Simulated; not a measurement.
A starting guess for NbP:

```yaml
crystal:
  lattice:
    - [-1.61402, 1.61402, 5.46427]
    - [1.61402, -1.61402, 5.46427]
    - [1.61402, 1.61402, -5.46427]
  atoms:
    - { symbol: Nb, position: [0.50000, 0.50000, 0.00000] }
    - { symbol: Nb, position: [0.25000, 0.75000, 0.50000] }
    - { symbol: P, position: [0.91600, 0.91600, 0.00000] }
    - { symbol: P, position: [0.66600, 0.16600, 0.50000] }
```

Question: What pressure and largest force component does r²SCAN in a plane-wave PAW code find here?

Answer: 28.4 GPa and 0.37 eV/Å.

Question: Cell and atoms are relaxed under the start's symmetry. What changes?

Answer: The volume grows by 12.2 % and the energy changes by -141 meV/atom; space group I4_1md. Structure at the end of this first relaxation, on a coarse k-mesh:
```yaml
crystal:
  lattice:
    - [-1.66913, 1.66913, 5.73227]
    - [1.66913, -1.66913, 5.73227]
    - [1.66913, 1.66913, -5.73227]
  atoms:
    - { symbol: Nb, position: [0.49949, 0.49949, 0.00000] }
    - { symbol: Nb, position: [0.24949, 0.74949, 0.50000] }
    - { symbol: P, position: [0.91651, 0.91651, 0.00000] }
    - { symbol: P, position: [0.66651, 0.16651, 0.50000] }
```

The cell was relaxed with r²SCAN under the symmetry of its start. No spin polarisation was allowed.

Potentials: the later of the program's two PAW sets.
